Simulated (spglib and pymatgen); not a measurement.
TaSe2 in P6₃/mmc

```cif
data_Se4Ta2
_chemical_formula_sum 'Ta2 Se4'
_space_group_name_H-M_alt 'P63/mmc'
_space_group_IT_number 194
_space_group_name_Hall '-P 6c 2c'
_cell_length_a 3.47410
_cell_length_b 3.47410
_cell_length_c 13.42059
_cell_angle_alpha 90.000
_cell_angle_beta 90.000
_cell_angle_gamma 120.000
loop_
_atom_site_label
_atom_site_type_symbol
_atom_site_symmetry_multiplicity
_atom_site_Wyckoff_symbol
_atom_site_fract_x
_atom_site_fract_y
_atom_site_fract_z
_atom_site_occupancy
Ta1 Ta 2 c 0.33333 0.66667 0.25000 1
Se1 Se 4 f 0.66667 0.33333 0.12589 1
```

Q: Describe the stacking of atomic layers parallel to (110) and the surface mesh of an ideal cut.

A: Surface mesh 6.017 Å × 13.421 Å, angle 90.0°, area 80.76 Å². The stacking repeats (up to a lateral shift) every 1.737 Å. Layers (atoms within 0.1 Å grouped), per mesh:

```tsv
layer	height (Å)	atoms	gap to next (Å)
1	0.00	Se4 Ta2	1.74
```

The structure is the DFT-relaxed one (GGA, GGA+U or r2SCAN) of Materials Project entry mp-1019276. (spglib and pymatgen; tolerance 0.01 Å.)
